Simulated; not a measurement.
# Phonons of ThRh2Ge2 (ThCr2Si2-type structure)

Computed with an electronic-structure code (plane waves, PAW, 420 eV cutoff): PBEsol, scalar-relativistic, no spin polarisation, Gaussian smearing of 0.15 eV; PAW files: the program's generated set soft_2.

```yaml
crystal:
  lattice:
    - [-2.06833, 2.06833, 5.17578]
    - [2.06833, -2.06833, 5.17578]
    - [2.06833, 2.06833, -5.17578]
  atoms:
    - { symbol: Th, position: [0.00000, 0.00000, 0.00000] }
    - { symbol: Rh, position: [0.75000, 0.25000, 0.50000] }
    - { symbol: Rh, position: [0.25000, 0.75000, 0.50000] }
    - { symbol: Ge, position: [0.37865, 0.37865, 0.00000] }
    - { symbol: Ge, position: [0.62135, 0.62135, 0.00000] }
```

The start was a prototype's sites filled with these elements; the Crystallography Open Database holds the compound in this structure.

Force constants come from finite displacements in a 2×2×2 supercell (the unit cell's 12×12×12 k-mesh, folded to it); the long-range dipole term is not included. Points in reciprocal vectors of this cell: Γ = (0.000, 0.000, 0.000), X = (0.000, 0.000, 0.500), P = (0.250, 0.250, 0.250), N = (0.000, 0.500, 0.000), M = (0.500, 0.500, -0.500), S = (0.290, 0.710, -0.290), S0 = (-0.290, 0.290, 0.290), R = (-0.080, 0.080, 0.500), G = (0.500, 0.500, -0.080).

Frequencies at the named points (cm⁻¹, imaginary ones negative):
```tsv
point	ω (cm⁻¹)
Γ	0 0 0 105 107 107 136 143 143 204 229 229 250 250 264
X	71 74 85 97 100 110 154 157 169 221 224 229 231 246 264
P	78 78 78 98 98 107 155 156 170 222 222 230 230 245 265
N	65 94 94 96 114 115 116 143 164 221 225 228 236 241 244
M	71 71 76 76 81 128 149 151 151 194 223 223 240 253 253
S	66 86 96 101 108 118 122 139 172 212 226 229 233 243 244
S0	66 86 96 101 108 118 122 139 172 212 226 229 233 243 244
R	74 75 85 96 100 111 154 155 169 218 226 229 230 245 263
G	74 75 85 96 100 111 154 155 169 218 226 229 230 245 263
```

(1) Is the structure dynamically stable along this path, and where does the spectrum end?

(2) What does the harmonic approximation give for the vibrational free energy, entropy and heat capacity?

Answers:

(1) Yes: no branch is imaginary beyond numerical noise. The highest frequency is 265 cm⁻¹, at P. Points that don't fit the supercell are interpolated.

(2) Zero-point energy 29.6 meV/atom.
```csv
T (K),F_vib (meV/atom),S (J/K per mole of atoms),C_V (J/K per mole of atoms)
100,24.9,12.1,16.3
200,4.9,25.6,22.1
300,-26.7,34.9,23.6
400,-66.7,41.8,24.2
500,-112.9,47.2,24.4
600,-164.2,51.7,24.6
700,-219.8,55.5,24.7
800,-279.1,58.8,24.7
900,-341.6,61.7,24.8
1000,-407.0,64.3,24.8
```

The highest mode, 265 cm⁻¹, is worth 380 K. At 300 K the heat capacity has reached 95 % of the classical limit 3R = 24.9 J/K per mole of atoms: a mode at k_BT already holds 92 % of its classical share, and one at 1.5 k_BT 83 %.

The crystal is a metal or nearly so; low and unstable modes depend on mesh and smearing.

Cost: 25 min on 4 threads of AMD EPYC 9B45 (Zen 5) (shared host), peak memory 7.5 GiB.

Scalar-relativistic only: spin–orbit splittings of the heavy atoms' levels are missing.
